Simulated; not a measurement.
Q: Each is relaxed and computed with an electronic-structure code at the LDA level (PAW). Which is the only metal?
A) BN, P6_3/mmc (B on 4f, N on 4f)
B) BP, zinc blende
C) LuAlB4, Cmmm (Pearson symbol oS24)
D) AlTlF4, P4/mmm (Al on 1a, Tl on 1d, F on 2g, F on 2f)

A: C, LuAlB4, Cmmm (Pearson symbol oS24). LuAlB4: metal; BP: gap 1.14 eV (indirect); BN: gap 3.68 eV (indirect); AlTlF4: gap 4.01 eV (indirect). Built on a structure type that need not be the filed one of that space group: BN, P6_3/mmc (B on 4f, N on 4f). Not the usual ambient phase: BN, P6_3/mmc (B on 4f, N on 4f). Standing as an ambient phase not checked: LuAlB4, Cmmm (Pearson symbol oS24); AlTlF4, P4/mmm (Al on 1a, Tl on 1d, F on 2g, F on 2f). Weakly bound layers, chains or molecules computed without a dispersion correction, so cells and soft constants are ill determined: BN, P6_3/mmc (B on 4f, N on 4f); AlTlF4, P4/mmm (Al on 1a, Tl on 1d, F on 2g, F on 2f). All cells were relaxed under the symmetry of their starts (and spin orders); stability against distortions was not tested throughout. Spin–orbit coupling is left out wherever it is not named.

Potentials: the later of the program's two PAW sets.
